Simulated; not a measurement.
C:
```xyz
8
Lattice="3.7947 0.0000 0.0000 0.0000 3.7947 0.0000 0.0000 0.0000 3.7947" Properties=species:S:1:pos:R:3 pbc="T T T"
C      0.9487     0.0000     1.8973
C      2.8460     0.0000     1.8973
C      0.0000     1.8973     0.9487
C      0.0000     1.8973     2.8460
C      1.8973     0.9487     0.0000
C      1.8973     2.8460     0.0000
C      0.0000     0.0000     0.0000
C      1.8973     1.8973     1.8973
```

Relaxed with LDA. Special points in fractions of this cell's reciprocal vectors: Γ (0.000, 0.000, 0.000); X (0.000, 0.500, 0.000); M (0.500, 0.500, 0.000); R (0.500, 0.500, 0.500).

**Question.** List the band energies nearest the Fermi level at these points for LDA in a plane-wave PAW code.

**Answer.** In eV from the Fermi level; about four levels below and three above (degenerate sets whole), none deeper than 8.9 eV; points with the same levels are listed once.

```
k                    below                          above
-  -----------------------  -----------------------------
Γ  -1.25 -1.25 -1.25 -0.43                 2.91 2.91 2.91
X  -1.15 -1.15 -0.51 -0.51            0.46 0.46 2.80 2.80
M  -5.80 -5.44 -0.44 -0.22            0.42 0.42 0.62 0.62
R                        –  0.63 0.63 0.63 0.63 0.63 0.63
```

Space group Pm-3n (A15 (β-W type)). A made-up cell: these elements were put on the sites of a structure type; neither database checked (COD, Materials Project) lists it. It is not the phase usual at ambient conditions (space group No. 194, 227). The LDA relaxation kept the symmetry of its start. At this level the phase is dynamically unstable (imaginary phonons).

Potentials: the earlier of the program's two PAW sets. The files were generated under PBE; for other functionals the program regenerates the frozen cores, and for LDA and PBEsol the local potential too.
